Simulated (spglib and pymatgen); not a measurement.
LiNbO$_{3}$ in R-3c

Space group R-3c, hexagonal axes (No. 167); a = 5.2694 Å, b = 5.2694 Å, c = 13.9031 Å, α = 90.00°, β = 90.00°, γ = 120.00°

```csv
atom,site,symmetry,x,y,z
Li,6a,32,0.0000,0.0000,0.2500
Nb,6b,-3.,0.0000,0.0000,0.0000
O,18e,.2,0.3796,0.3796,0.2500
```

### Question
How many optical modes are there at Γ, of which symmetry, and which show in IR and Raman spectra?

### Answer
Point group -3m, 10 atoms in the primitive cell, 30 modes. Γ = A1g + 3A2g + 4Eg + 2A1u + 4A2u + 6Eu. Acoustic: A2u + Eu. IR active: 3A2u + 5Eu. Raman active: A1g + 4Eg. Silent: 3A2g + 2A1u. (Labels as in phonopy's character tables, standard setting.)

Coordinates from mp-552588 of the Materials Project (computed, not measured). Worked out with spglib and pymatgen to 0.01 Å.
